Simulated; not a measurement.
**Question.** Be (hcp (Mg type), P6_3/mmc) is relaxed with PBEsol (plane waves, PAW). What lattice parameters of the conventional cell result?

**Answer.** a = 2.255 Å, c = 3.558 Å.

The PBEsol relaxation kept the symmetry of its start. Axis ratios of metals converge slowly with the k-mesh, so a and c are less sure than the volume.

Potentials: the earlier of the program's two PAW sets. The files were generated under PBE; for other functionals the program regenerates the frozen cores, and for LDA and PBEsol the local potential too.
